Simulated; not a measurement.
input.yaml:

```yaml
crystal:
  lattice:
    - [1.9293983079, -5.5610648713, 0.0]
    - [1.9293983079, 5.5610648713, 0.0]
    - [0.0, 0.0, 4.2255737901]
  atoms:
    - { symbol: Th, position: [0.8623470415, 0.1376529585, 0.25] }
    - { symbol: Th, position: [0.1376529585, 0.8623470415, 0.75] }
    - { symbol: Ir, position: [0.5969034262, 0.4030965738, 0.25] }
    - { symbol: Ir, position: [0.4030965738, 0.5969034262, 0.75] }
basis:
  ecutwfc: 420
  ecutrho_ratio: 4
kpoints:
  mp_grid: { grid: [6, 6, 4] }
hamiltonian:
  xc: pbesol
scf:
  occupations: { method: gaussian, width: 0.05 }
output:
  forces: true
  stress: true
  eigenvalues: true
relax:
  f_tol: 0.01
  max_steps: 40
  cell: { stress_tol: 0.1, fix: [volume] }
```

The cell came from substitution into a structure type; no database entry of this phase was matched, which doesn't show that none exists.

Question: What will the run give?

Answer: Energy lowered by 0.0 meV/atom, pressure 0.1 GPa, gap on the mesh zero (metallic) (PBEsol, scalar-relativistic).

The output:

```
Pseudopotentials: kind: paw
Pseudopotential: Th, paw, valence charge 12, recommended cutoff 420 eV (normal), Th.paw
Pseudopotential: Ir, paw, valence charge 17, recommended cutoff 420 eV (normal), Ir.paw
Crystal: 4 atoms, lattice volume = 90.677 Å³
Basis set: ecut = 420 eV, 1779 PW (Γ), exchange–correlation on 80×80×60 points (8 copies of the dense FFT grid, shifted against one another)
Bands: 35, of which v1, the nominal top of the filled ones, is band 29 counted from 1 (28 counted from 0)
Symmetry: 8 space group operations
Space group: Cmcm (ITA 63), of the structure as read, at distance tolerance 4.5e-5 Å
k-points: 39 of 144
Initial density: superposition of atomic densities (neutral atoms: chi_scale 0, normalization atom), corrected by the library's trained network
Initial wavefunctions: pseudopotential atomic-orbital guess
Functional: x = pbesol(κ = 0.804, μ = 0.12346), c = pbesol(β = 0.046)
```

SCF trace (energy estimate counted from the last row; the run made several SCF loops, for ionic steps, more bands or searches for a lower state, numbered loop.iteration):
```
iteration   ΔE (eV)  density residual (eV)
      1.1    -0.022                1.56e-1
      1.2  -4.8e-04                7.60e-3
      1.3   3.3e-05                1.79e-3
      1.4   1.6e-04                2.95e-5
      1.5   1.6e-04                1.21e-6
      1.6   1.6e-04                1.30e-7
      1.7   1.6e-04                4.74e-9
      2.1  -5.5e-05                1.57e-2
      2.2   2.4e-03                1.96e-3
      2.3   2.8e-03                4.50e-4
      2.4   2.9e-03                1.09e-5
      2.5   2.9e-03                1.84e-7
      2.6   2.9e-03                9.66e-9
        …         …                      …
      3.7  -3.0e-06               1.35e-10
      4.1   5.0e-06               7.75e-10
      4.2     0.000               1.78e-10
      4.3     0.000               4.46e-11
```

```
SCF converged after 3 iterations
Free energy (F): -49713.999122 eV
E sigma→0 (E₀):  -49713.997153 eV
Entropy (-TS):   -0.003937 eV (-0.984 meV/atom)
Fermi energy:    18.687887 eV
--- Per-component energies (eV) ---
  E_band       = -297.410755
  E_kinetic    = 1704.601596
  E_local      = -4018.687944  (includes V_loc(G=0)·N_el)
  E_nonlocal   = 478.686240
  E_hartree    = 1531.958456
  E_xc         = -1306.987662
  E_vxc        = -957.829883  (∫ρ·V_xc dr)
  E_paw        = -41927.995783  (= ΣΔE_a)
  E_vpaw       = -568.097955  (= ΣTr[D̂ρ^β])
  E_aug_tail   = 0.000111  (compensation charges beyond the density's cutoff)
  E_ewald      = -6176.375425
  E_core_change = 0.805227  (= ΣΔE_core)
  E_smearing   = -0.003937  (= −TS)
--- Forces (eV/Å), atoms counted from 1 ---
  atom   1  Th     0.00000000     0.00384704     0.00000000
  atom   2  Th     0.00000000    -0.00384704     0.00000000
  atom   3  Ir     0.00000000     0.00563958     0.00000000
  atom   4  Ir     0.00000000    -0.00563958     0.00000000
--- Stress (GPa, compression-positive) ---
        0.111312       0.000000       0.000000
        0.000000       0.076906       0.000000
        0.000000       0.000000       0.183880
  P = ⅓ Tr σ = 0.1240 GPa (1.240 kbar)
--- Relaxed structure (3 steps of the walk, 2 accepted, 1 SCFs on fresh bases) ---
  F+E_penalty+E_count = -49713.99912174 eV   max|allowed force component| = 5.640e-3 eV/Å   (the final SCF, on the basis selected at the relaxed cell)
  cell:  # Å, volume = 90.6767 Å³
    - [1.92937, -5.55698, 0.00000]
    - [1.92937, 5.55698, 0.00000]
    - [0.00000, 0.00000, 4.22873]
  atoms:
    - { symbol: Th, position: [0.86260, 0.13740, 0.25000] }
    - { symbol: Th, position: [0.13740, 0.86260, 0.75000] }
    - { symbol: Ir, position: [0.59686, 0.40314, 0.25000] }
    - { symbol: Ir, position: [0.40314, 0.59686, 0.75000] }
```

Scalar-relativistic only: spin–orbit splittings of the heavy atoms' levels are missing. The k-mesh is coarse, so small energy differences aren't converged.

Wall-clock times with 4 atoms in the input: PBEsol fixed-volume relaxation, 9.6 s; PBEsol single point, 20 s. They ran on 4 threads (processor not recorded). Each time covers all that its run computed. The program was a development build.
